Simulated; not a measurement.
Values for one crystal, relaxed and computed with an electronic-structure code at the HSE06 level (PAW); other levels are named.

| Item | Value |
|---|---|
| Volume per atom | 35.34 Å³ |
| Band gap | 2.66 eV (smallest direct gap 2.69 eV) |
| Pressure derivative B′ | 5.5 |
| Bulk modulus (Birch–Murnaghan fit) | 10.9 GPa |
| Valence-band maximum | at X |
| Conduction-band minimum | at M |

### Question
Which compound is it?
(A) K2MgH4, I4/mmm (K on 4e, Mg on 2a, H on 4c, H on 4e)
(B) Cs2CaBr4, I4/mmm (Cs on 4e, Ca on 2a, Br on 4e, Br on 4c)
(C) K2LiRhF6, Fm-3m (K on 8c, Li on 4b, Rh on 4a, F on 24e)
(D) K2PdBr4, P4/mmm (K on 2e, Pd on 1a, Br on 4j)

### Answer
D, K2PdBr4, P4/mmm (K on 2e, Pd on 1a, Br on 4j)

The workflow started from a Materials Project entry (that database holds measured and hypothetical structures alike); the Crystallography Open Database files this formula in space group No. 123, but the cells were not matched. Its standing as an ambient phase is unchecked. The HSE06 relaxation kept the symmetry of its start; its stability against distortions is not shown here. No spin polarisation was allowed. The hybrid was solved on a coarse mesh, the path and, where they were found, the r²SCAN edge points; its band edges are the extreme levels among these. Scalar-relativistic: spin–orbit coupling is off unless named, which matters more the heavier the elements.

Potentials: the later of the program's two PAW sets.
